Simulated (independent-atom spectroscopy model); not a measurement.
# GePb₂S₄: neutron scattering length density

Material: GePb₂S₄, density 5.509 g/cm³ (from a DFT-relaxed cell). Calculated from tabulated bound coherent scattering lengths (real part) and cross sections, with absorption scaled as 1/v; nuclear scattering only.

Wavelength 1 Å.

- Scattering length density: 2.07 × 10⁻⁶ Å⁻²
- Critical q: 0.0102 Å⁻¹
- Absorption coefficient: 0.0140 cm⁻¹
- Incoherent coefficient: 0.00115 cm⁻¹
- N × coherent cross section (no crystal structure): 0.187 cm⁻¹
- 1/e length, absorption and incoherent: 661 mm
- X-ray scattering length density at Cu Kα (rₑNΣf₁, Henke): 38.4 × 10⁻⁶ Å⁻²
